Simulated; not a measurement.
ReB2:
```
ReB2
1.0
    2.91023     0.00000     0.00000
   -1.45512     2.52033     0.00000
    0.00000     0.00000     7.49635
Re B
2 4
Cartesian
  1.45512   0.84011   5.62226
  0.00000   1.68022   1.87409
  1.45512   0.84011   3.39098
  0.00000   1.68022   4.10537
  0.00000   1.68022   7.13915
  1.45512   0.84011   0.35720
```

Relaxed with PBE. Special points in fractions of this cell's reciprocal vectors: Γ (0.000, 0.000, 0.000); M (0.500, 0.000, 0.000); K (0.333, 0.333, 0.000); A (0.000, 0.000, 0.500); L (0.500, 0.000, 0.500); H (0.333, 0.333, 0.500).

**Question.** List the band energies nearest the Fermi level at these points for DFT-PBE with spin–orbit coupling with PAW potentials.

**Answer.** In eV from the Fermi level; about four levels below and three above (degenerate sets whole), none deeper than 8.9 eV; points with the same levels are listed once.

```csv
k,below,above
Γ,-2.02 -2.02 -1.99 -1.99,0.02 0.02 0.42 0.42
M,-1.72 -1.72 -0.98 -0.98,2.50 2.50 2.69 2.69
K,-2.46 -2.46 -0.85 -0.85,1.86 1.86 1.95 1.95
A,-0.95 -0.95 -0.95 -0.95,3.59 3.59 3.59 3.59
L,-1.46 -1.46 -1.46 -1.46,1.78 1.78 1.78 1.78
H,-2.68 -2.68 -2.68 -2.68,0.53 0.53 0.95 0.95
```

Space group P6_3/mmc. The workflow started from a Materials Project entry (that database holds measured and hypothetical structures alike); the Crystallography Open Database files this formula in space group No. 194, but the cells were not matched. Whether it is the stable phase at ambient conditions was not checked. The cell was relaxed with PBE under the symmetry of its start; of distortions, only those at the zone centre were tested. The run is not spin-polarised.

Potentials: the later of the program's two PAW sets.
